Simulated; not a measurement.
Ti3N2O2:
```
CELL_PARAMETERS angstrom
      3.00598     0.00000     0.00000
     -1.50299     2.60326     0.00000
      0.00000     0.00000    40.00000
ATOMIC_POSITIONS crystal
  O  0.00000 0.00000 0.41483
  Ti 0.33333 0.66667 0.43814
  N  0.66667 0.33333 0.46900
  Ti 0.00000 0.00000 0.50000
  N  0.33333 0.66667 0.53100
  Ti 0.66667 0.33333 0.56186
  O  0.00000 0.00000 0.58517
```
The layer is periodic in x and y and isolated along z.

Relaxed with PBE.

All from PBE (plane waves, PAW), unless another level is named. Give the dynamical stability at Γ.

no clearly imaginary mode.

Give the highest zone-centre frequency.

603 cm^-1.

Space group P-3m1 (M3X2T2 MXene-type). The layer was typed in or built on a layer type; whether it exists free-standing was not checked. The PBE relaxation kept the symmetry of its start. The run is not spin-polarised. As this level gives no gap, phonon frequencies hold no LO–TO term and depend on the k-mesh and smearing (Fermi–Dirac, 0.1 eV here).

Potentials: the later of the program's two PAW sets.
